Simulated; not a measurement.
Input:

RbCl:
```cif
data_ClRb
_chemical_formula_sum 'Rb1 Cl1'
_space_group_name_H-M_alt 'P 1'
_space_group_IT_number 1
_cell_length_a 4.67738
_cell_length_b 4.67738
_cell_length_c 4.67738
_cell_angle_alpha 60.000
_cell_angle_beta 60.000
_cell_angle_gamma 60.000
loop_
_space_group_symop_operation_xyz
  'x, y, z'
loop_
_atom_site_label
_atom_site_type_symbol
_atom_site_fract_x
_atom_site_fract_y
_atom_site_fract_z
_atom_site_occupancy
Rb1 Rb 0.00000 0.00000 0.00000 1
Cl1 Cl 0.50000 0.50000 0.50000 1
```

This is the r²SCAN-relaxed structure.

Q: All from plane-wave PAW r²SCAN, unless another level is named. Estimate the Young's modulus.

A: 21.4 GPa.

Q: Give the highest zone-centre frequency (without LO–TO term).

A: 117 cm⁻¹.

Space group Fm-3m (rock salt). The r²SCAN relaxation kept the symmetry of its start; phonons on a q-mesh show no instability.

Potentials: the later of the program's two PAW sets.
